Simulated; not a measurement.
CaZrN₂:
```xyz
4
Lattice="1.6305 0.9414 5.5049 -1.6305 0.9414 5.5049 0.0000 -1.8828 5.5049" Properties=species:S:1:pos:R:3 pbc="T T T"
Ca     0.0000     0.0000     0.0000
Zr     0.0000     0.0000     8.2573
N      0.0000     0.0000     3.9437
N      0.0000     0.0000    12.5709
```

Relaxed with LDA. Special points in fractions of this cell's reciprocal vectors: Γ (0.000, 0.000, 0.000); T (0.500, 0.500, 0.500); H2 (0.814, 0.186, 0.500); H0 (0.500, -0.186, 0.186); L (0.500, 0.000, 0.000); S0 (0.343, -0.343, 0.000); S2 (0.657, 0.000, 0.343); F (0.500, 0.000, 0.500).

List the band energies nearest the valence-band maximum at these points for LDA in a plane-wave PAW code.

In eV from the valence-band maximum; about four levels below and three above (degenerate sets whole), none deeper than 8.9 eV; points with the same levels are listed once.

```tsv
k	below	above
Γ	-3.07 -3.07 -0.25 0.00 0.00	2.64 2.64 2.96
T	-2.83 -2.83 -2.22 -0.64 -0.64	3.00 3.00 3.72
H2	-2.79 -2.05 -2.02 -1.50	2.79 3.83 4.58
L	-2.46 -2.43 -1.76 -1.11	2.15 3.26 5.18
S0	-2.85 -2.09 -2.00 -1.50	2.86 4.19 4.24
F	-2.75 -2.08 -0.64 -0.59	0.30 5.18 5.21
```

Space group R-3m. The workflow started from a Materials Project entry (that database holds measured and hypothetical structures alike); the Crystallography Open Database copy checked does not list it. Its standing as an ambient phase is unchecked. The cell was relaxed with LDA under the symmetry of its start; of distortions, only those at the zone centre were tested. No spin polarisation was allowed. Scalar-relativistic: spin–orbit coupling is off unless named, which matters more the heavier the elements.

Potentials: the later of the program's two PAW sets.
